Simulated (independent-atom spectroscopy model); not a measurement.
## X-ray reflectivity of Rh / ZnSe / AlN / InP

Model calculation of the specular X-ray reflectivity by Parratt recursion with Névot-Croce roughness and Henke factors; no beam divergence or background; θ is the grazing angle of incidence, not 2θ. Photon energy 8047.8 eV; layers from the top.

```csv
layer,density (g/cm³),thickness (nm),roughness of its top (nm)
Rh,11.82,2.23,0.5
ZnSe,4.82,3.43,0.58
AlN,3.24,53.4,0.54
InP,4.81,substrate,0.41
```

(θ (°), log₁₀ R): (0.070, -0.01), (0.090, -0.02), (0.110, -0.02), (0.130, -0.02), (0.150, -0.03), (0.170, -0.03), (0.190, -0.04), (0.210, -0.05), (0.230, -0.06), (0.250, -0.07), (0.270, -0.19), (0.290, -0.62), (0.310, -0.35), (0.330, -0.52), (0.350, -0.49), (0.370, -0.75), (0.390, -0.64), (0.410, -0.76), (0.430, -0.91), (0.450, -0.83), (0.470, -0.95), (0.490, -1.10), (0.510, -1.04), (0.530, -1.11), (0.550, -1.27), (0.570, -1.25), (0.590, -1.26), (0.610, -1.42), (0.630, -1.46), (0.650, -1.42), (0.670, -1.53), (0.690, -1.65), (0.710, -1.61), (0.730, -1.64), (0.750, -1.78), (0.770, -1.81), (0.790, -1.77), (0.810, -1.86), (0.830, -1.98), (0.850, -1.94), (0.870, -1.94), (0.890, -2.07), (0.910, -2.11), (0.930, -2.06), (0.950, -2.13), (0.970, -2.24), (0.990, -2.23), (1.010, -2.21), (1.030, -2.31), (1.050, -2.39)

The reflectivity stays below one half from 0.29° on. Away from its ends the grid shows 12 minima deeper than 0.02 in log₁₀ R, and log₁₀ R is -2.4 at 1.05°. Above the critical angle this step would barely resolve the fastest fringes.
